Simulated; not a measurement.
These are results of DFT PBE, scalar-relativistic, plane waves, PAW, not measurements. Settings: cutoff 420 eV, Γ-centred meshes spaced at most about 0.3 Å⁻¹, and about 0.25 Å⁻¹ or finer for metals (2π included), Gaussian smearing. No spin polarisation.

Temperature and zero-point effects are left out.

Two forms of MgSiSe₂ were relaxed alike.

A.

Space group R3m:H (No. 160). a = 3.857 Å, b = 3.857 Å, c = 20.012 Å, α = 90.00°, β = 90.00°, γ = 120.00°
| atom | site | symmetry | x | y | z |
| --- | --- | --- | --- | --- | --- |
| Mg | 3a | 3m | 0.0000 | 0.0000 | 0.0880 |
| Si | 3a | 3m | 0.6667 | 0.3333 | 0.2523 |
| Se | 3a | 3m | 0.3333 | 0.6667 | 0.1709 |
| Se | 3a | 3m | 0.0000 | 0.0000 | 0.3319 |

B.

Space group R3m:H (No. 160). a = 3.841 Å, b = 3.841 Å, c = 20.306 Å, α = 90.00°, β = 90.00°, γ = 120.00°
```csv
atom,site,symmetry,x,y,z
Mg,3a,3m,0.0000,0.0000,0.2410
Si,3a,3m,0.0000,0.0000,0.0725
Se,3a,3m,0.3333,0.6667,0.3177
Se,3a,3m,0.6667,0.3333,0.1571
```

Task: Which arrangement of the elements on these sites is preferred, and by what margin?

Result: A is lower, by 15 meV/atom. The two share one framework of sites and differ in which element sits where. A has space group R3m (No. 160), 21.5 Å³/atom and no gap on its mesh; B has space group R3m (No. 160), 21.6 Å³/atom and a gap of 0.45 eV. Counting Se or Si atoms around Mg (for each partner element, those within 1.25 times its shortest distance or 1.15 times the sum of covalent radii, where it is the nearest in units of that sum or under 1.3), A and B both have Mg 6. In A, Mg is surrounded by 6 Se at 2.78–2.86 Å; Si has 6 Se at 2.74–2.76 Å; Se on its first site has 3 Si at 2.76 Å and 3 Mg at 2.78 Å; 1 more site not described. In B, Mg is surrounded by 6 Se at 2.71–2.80 Å; Si has 6 Se at 2.80–2.85 Å; Se on its first site has 3 Mg at 2.71 Å and 3 Si at 2.85 Å; 1 more site not described. Both come from invented guesses.

The k mesh leaves some 4 meV/atom of noise in the energy of each metallic cell. Kohn–Sham gaps at this level usually fall short of measured ones. Cells relaxed within their symmetry can be saddle points.
